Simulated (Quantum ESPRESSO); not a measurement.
Field gradients of TlI from the PAW reconstruction of the field gradient on a scalar-relativistic PBE ground state (a modified build of Quantum ESPRESSO, JTH datasets). The input of pw.x:

```
&CONTROL
  calculation = 'scf'
  prefix = 'x'
  pseudo_dir = './pseudo'
  outdir = './out'
  tprnfor = .true.
/
&SYSTEM
  ibrav = 0
  nat = 4
  ntyp = 2
  ecutwfc = 40
  ecutrho = 160
  occupations = 'fixed'
  nbnd = 24
/
&ELECTRONS
  conv_thr = 1e-11
/
ATOMIC_SPECIES
Tl 204.380 Tl.GGA_PBE-JTH.UPF
I 126.904 I.GGA_PBE-JTH.UPF
CELL_PARAMETERS angstrom
    2.291000000000    -6.460000000000     0.000000000000
    2.291000000000     6.460000000000     0.000000000000
    0.000000000000     0.000000000000     5.251000000000
ATOMIC_POSITIONS crystal
Tl     0.608170471700     0.391829528300     0.250000000000
Tl     0.391829528300     0.608170471700     0.750000000000
I      0.866475911600     0.133524088400     0.250000000000
I      0.133524088400     0.866475911600     0.750000000000
K_POINTS automatic
5 5 4 0 0 0
```
The cell was made here from an entry of the Crystallography Open Database (unchecked): atoms relaxed with PBE in the measured cell (PBE without dispersion, pw.x of Quantum ESPRESSO, symmetry kept).  Stability against distortions was not tested.

Vzz is the sum of three terms, each taken along its main axis: the smooth valence density, the ions (nucleus and frozen core) with the augmentation charges of all other spheres, and the all-electron minus smooth density in the atom's own sphere. The split hangs on the datasets.  Cores are frozen. Tl, I had no test against all-electron runs. Spin–orbit coupling is left out, a limit on Tl, I.

```csv
site,smooth valence density,ions and other spheres,own sphere,Vzz (a.u.)
"Tl (atoms 1, 2)",0.009,-0.009,?,?
"I (atoms 3, 4)",0.002,0.001,?,?
```

Task: Complete the blanks.

Result: 
- Tl (atoms 1, 2), own sphere: 0.255
- Tl (atoms 1, 2), Vzz (a.u.): 0.255
- I (atoms 3, 4), own sphere: 0.253
- I (atoms 3, 4), Vzz (a.u.): 0.256
